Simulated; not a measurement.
**How much do the gradients of Bi₂S₃ depend on the method?**

Cell: a structure deposited in the COD (listed for 9.2 GPa), ions relaxed with PBE at fixed cell.

Space group Pnma (No. 62); a = 10.6340, b = 3.8423, c = 10.4630 Å.

| site | Wyckoff | site symmetry | x | y | z |
| --- | --- | --- | --- | --- | --- |
| Bi1 | 4c | .m. | 0.9905 | 0.2500 | 0.6778 |
| Bi5 | 4c | .m. | 0.3204 | 0.2500 | 0.4727 |
| S9 | 4c | .m. | 0.0518 | 0.2500 | 0.1282 |
| S13 | 4c | .m. | 0.3747 | 0.2500 | 0.0598 |
| S17 | 4c | .m. | 0.2234 | 0.2500 | 0.7951 |

One atom of each set is listed.

First run. The numbers come from a DFT calculation (PBE, plane waves and PAW, scalar-relativistic, 420 eV cutoff, Γ-centred 3×7×3 k-points, Fermi–Dirac smearing 0.02 eV).

```tsv
site	V_zz (10²¹ V/m²)	η
Bi1	-4.32	0.10
Bi5	-8.37	0.35
S9	-1.39	0.73
S13	-5.30	0.19
S17	0.88	0.73
```

Second run. The same atoms and settings, except that the functional is r2SCAN and the cutoff is 500 eV.

(1) Given the first result, estimate the second.

## Answers

(1) 

```tsv
site	V_zz	η	change of V_zz
Bi1	-4.36	0.01	-0.04
Bi5	-9.63	0.28	-1.26
S9	-1.46	0.57	-0.07
S13	-5.35	0.18	-0.05
S17	1.20	0.68	+0.32
```

The largest change of V_zz is on Bi5, from -8.37 to -9.63. In per cent, |V_zz| changes by +1 to +15 on Bi, +1 to +37 on S (all sites that start above 0.5). Where |V_zz| stays above 0.1, η moves most on S9, from 0.73 to 0.57.

Spin–orbit coupling is left out, which by the program's warning shifts gradients at and beside heavy atoms such as Bi by some per cent, and by up to a factor of two.
For the first run: At this cell the PBE pressure is 12 GPa, so with PBE the cell would grow if it were relaxed. With a gap of 0.9 eV on this mesh, small gradients can still move by 0.1 × 10²¹ V/m² or more as the k-mesh gets denser.
For the second run: At this cell the r2SCAN pressure is 11 GPa, so with r2SCAN the cell would grow if it were relaxed.

Of two timed runs behind this (inputs of 20 atoms), the shorter needed 2.5 min of wall time and the longer 4.5 min, on 2 threads of Arm Neoverse N1. Launch command: `dft run input.yaml --threads 2 --pin off --max-ram 5120MiB --backend cpu --events-out ev --progress --plain --runs-dir out`. The hosts were shared, so the times are rough. The program was a development build.
